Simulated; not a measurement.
HgO:
```cif
data_Hg3O3
_chemical_formula_sum 'Hg3 O3'
_space_group_name_H-M_alt 'P3221'
_space_group_IT_number 154
_space_group_name_Hall 'P 32 2"'
_cell_length_a 3.80964
_cell_length_b 3.80964
_cell_length_c 9.01365
_cell_angle_alpha 90.000
_cell_angle_beta 90.000
_cell_angle_gamma 120.000
loop_
_atom_site_label
_atom_site_type_symbol
_atom_site_symmetry_multiplicity
_atom_site_Wyckoff_symbol
_atom_site_fract_x
_atom_site_fract_y
_atom_site_fract_z
_atom_site_occupancy
Hg1 Hg 3 a 0.79250 0.79250 0.00000 1
O1 O 3 b 0.41446 0.41446 0.50000 1
```

Relaxed with PBE.

### Question
Which orbitals make up the states near the band edges in plane-wave PAW PBE?

### Answer
Top 1 eV of the valence band: O 2p 82 %, Hg 5d 12 %. Bottom 1 eV of the conduction band: O 2p 42 %, Hg 6s 31 %, Hg 5d 15 %, O 2s 8 %. Projections are on Löwdin-orthogonalised atomic valence shells; empty p or d shells of many metals are not among them.

### Question
Tabulate the density of states.

### Answer
States/eV per cell of 6 atoms, in 0.25 eV bins, energy from the valence-band maximum.

```
E (eV)  total  Hg 5d  O 2p  Hg 6s
------  -----  -----  ----  -----
-7.45    0.00   0.00  0.00   0.00
-7.20    4.64   2.85  1.56   0.20
-6.95    3.13   1.90  1.05   0.10
-6.70    2.41   1.47  0.78   0.05
-6.45    4.15   2.69  1.18   0.09
-6.20    8.41   6.27  1.75   0.12
-5.95    7.64   6.33  1.14   0.08
-5.70   13.74  11.69  1.82   0.12
-5.45    5.72   4.97  0.59   0.10
-5.20   18.35  16.95  0.96   0.33
-4.95   29.80  28.94  0.54   0.18
-4.70   21.53  21.03  0.26   0.07
-4.45    0.48   0.41  0.03   0.01
-4.20    0.00   0.00  0.00   0.00
-3.95    0.00   0.00  0.00   0.00
-3.70    0.00   0.00  0.00   0.00
-3.45    0.64   0.11  0.23   0.26
-3.20    4.42   0.89  1.78   1.57
-2.95    5.65   1.22  2.43   1.79
-2.70    7.54   1.55  3.56   2.15
-2.45    5.92   1.32  2.81   1.62
-2.20    2.73   0.43  1.81   0.40
-1.95    4.35   0.54  3.23   0.39
-1.70    5.76   0.65  4.47   0.41
-1.45    7.16   0.68  5.66   0.56
-1.20    3.82   0.34  3.01   0.30
-0.95    0.62   0.08  0.49   0.02
-0.70    6.65   0.84  5.43   0.13
-0.45    9.59   1.17  7.93   0.24
-0.20    6.05   0.76  4.98   0.19
0.05     1.10   0.13  0.91   0.04
0.30     0.00   0.00  0.00   0.00
0.55     0.00   0.00  0.00   0.00
0.80     0.00   0.00  0.00   0.00
1.05     0.00   0.00  0.00   0.00
1.30     0.00   0.00  0.00   0.00
1.55     0.04   0.01  0.02   0.01
1.80     0.45   0.09  0.20   0.11
2.05     0.64   0.11  0.27   0.19
2.30     0.73   0.10  0.30   0.24
2.55     0.80   0.10  0.31   0.29
2.80     1.08   0.12  0.41   0.41
3.05     1.35   0.14  0.49   0.54
3.30     1.89   0.17  0.63   0.79
3.55     2.13   0.18  0.69   0.89
3.80     2.31   0.17  0.72   0.93
4.05     3.12   0.21  0.92   1.21
4.30     2.15   0.13  0.60   0.78
4.55     2.13   0.12  0.54   0.67
4.80     2.31   0.12  0.58   0.72
5.05     2.28   0.12  0.60   0.71
5.30     3.23   0.13  0.72   0.79
5.55     1.38   0.04  0.25   0.26
5.80     2.99   0.08  0.48   0.46
6.05     2.70   0.05  0.31   0.28
6.30     1.90   0.02  0.17   0.14
```

Space group P3_221. The workflow started from a Materials Project entry (that database holds measured and hypothetical structures alike); the Crystallography Open Database copy checked does not list it. COD files the formula under space group No. 44, 62, so this cell is another polymorph or a model. Its standing as an ambient phase is unchecked. The PBE relaxation kept the symmetry of its start; whether a distortion lowers the energy is not shown. A crystal of weakly bound chains computed without a dispersion correction: the cell and the soft elastic constants depend strongly on that. Spin–orbit coupling is left out wherever it is not named.

Potentials: the later of the program's two PAW sets.
